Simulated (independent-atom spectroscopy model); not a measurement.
Ion backscattering of KRb₂AlBr₆

Material: KRb₂AlBr₆, density 3.269 g/cm³ (from a DFT-relaxed cell). Calculated for a thin film: kinematic factor at the mean atomic weight, Rutherford cross section in the laboratory frame with L'Ecuyer screening, area = atoms × cross section. Energy loss, isotope splitting and nuclear resonances are left out, resolution is ideal, and atoms about as light as the ion give no peak.

Conditions: 1.5 MeV ⁴He ions, scattering angle 160°.

```
energy (keV)  assignment  relative intensity  kinematic factor  cross section (b/sr)
         840          Al                 2.2            0.5600                 0.396
        1007           K                 4.9            0.6713                 0.864
        1235          Br               100.0            0.8232                  2.96
        1251          Rb                37.3            0.8338                  3.31
```
